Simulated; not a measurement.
The following input was run with an electronic-structure code.

```yaml
crystal:
  lattice:
    - [6.8421306601, 0.0, 0.0]
    - [0.0, 6.8421306601, 0.0]
    - [0.0, 0.0, 6.8421306601]
  atoms:
    - { symbol: Rb, position: [0.0, 0.5, 0.5] }
    - { symbol: Rb, position: [0.5, 0.0, 0.5] }
    - { symbol: Rb, position: [0.5, 0.5, 0.0] }
    - { symbol: Na, position: [0.0, 0.0, 0.0] }
basis:
  ecutwfc: 420
kpoints:
  mp_grid: { grid: [6, 6, 6] }
hamiltonian:
  xc: pbesol
scf:
  occupations: { method: gaussian, width: 0.1 }
output:
  forces: true
  stress: true
  eigenvalues: true
```

Launched with
```bash
dft run input.yaml --threads 1 --pin off --max-ram 1331MiB --backend cpu --events-out ev --progress --plain --runs-dir out
```

All numbers below come from DFT PBEsol, scalar-relativistic, plane waves, PAW.

Abridged output (final results; tables in files aren't shown):

```
SCF 1 converged in 8 iterations: F = -11126.710705 eV  dr2 = 2.25e-8
SCF converged after 8 iterations
Free energy (F): -11126.710705 eV
Harris-Foulkes:  -11126.710705 eV  (|F-HF|=1.05e-8)
Internal energy: -11126.696513 eV  (E = F + TS)
E sigma→0 (E₀):  -11126.703609 eV
Entropy (-TS):   -0.014192 eV (-3.548 meV/atom)
Fermi energy:    1.671226 eV
--- Per-component energies (eV) ---
  E_band       = -604.871076
  E_kinetic    = 692.239826
  E_local      = -3697.209209  (includes V_loc(G=0)·N_el)
  E_nonlocal   = 640.916277
  E_hartree    = 1181.766583
  E_xc         = -420.388939
  E_vxc        = -450.776805  (∫ρ·V_xc dr)
  E_paw        = -7961.292862  (= ΣΔE_a)
  E_vpaw       = -153.573445  (= ΣTr[D̂ρ^β])
  E_aug_tail   = -0.000038  (compensation charges beyond the density's cutoff)
  E_ewald      = -1563.153856
  E_core_change = 0.425706  (= ΣΔE_core)
  E_smearing   = -0.014192  (= −TS)
--- Forces (eV/Å), atoms counted from 1 ---
  atom   1  Rb     0.00000000     0.00000000     0.00000000
  atom   2  Rb     0.00000000     0.00000000     0.00000000
  atom   3  Rb     0.00000000     0.00000000     0.00000000
  atom   4  Na     0.00000000     0.00000000     0.00000000
--- Stress (GPa, compression-positive) ---
       -0.305882       0.000000       0.000000
        0.000000      -0.305882       0.000000
        0.000000       0.000000      -0.305882
  P = ⅓ Tr σ = -0.3059 GPa (-3.059 kbar)
--- Band table (eV; the first three rows and the last of 20) ---
  k-point 0: bands = ["-51.4055", "-27.1327", "-27.1257", "-27.1257", "-23.4854", "-23.4854", "-23.4854", "-11.2735", "-11.2735", "-11.2735", "-11.2032", "-11.2032", "-11.2032", "-11.1766", "-11.1766", "-11.1766", "-0.4099", "2.0398", "2.7631", "2.7631", "3.1200", "3.1200"]
  k-point 1: bands = ["-51.4055", "-27.1323", "-27.1261", "-27.1257", "-23.4854", "-23.4854", "-23.4854", "-11.2699", "-11.2699", "-11.2676", "-11.2044", "-11.2044", "-11.2036", "-11.1836", "-11.1791", "-11.1791", "-0.3015", "1.8375", "2.4309", "2.8793", "3.1215", "3.1215"]
  k-point 2: bands = ["-51.4055", "-27.1312", "-27.1272", "-27.1257", "-23.4854", "-23.4854", "-23.4854", "-11.2617", "-11.2617", "-11.2515", "-11.2081", "-11.2081", "-11.2043", "-11.2020", "-11.1836", "-11.1836", "0.0155", "1.1702", "2.5942", "3.1254", "3.1254", "3.1914"]
  k-point 19: bands = ["-51.4055", "-27.1280", "-27.1280", "-27.1280", "-23.4854", "-23.4854", "-23.4854", "-11.3168", "-11.2540", "-11.2540", "-11.2540", "-11.1901", "-11.1901", "-11.1708", "-11.1708", "-11.1708", "1.3719", "2.0849", "2.0849", "2.0849", "2.3380", "2.3380"]
```

The run converged.

Time and hardware: the PBEsol single point behind this (4 atoms in its input) took 13 s of wall time on one thread (processor not recorded). The program was a development build.
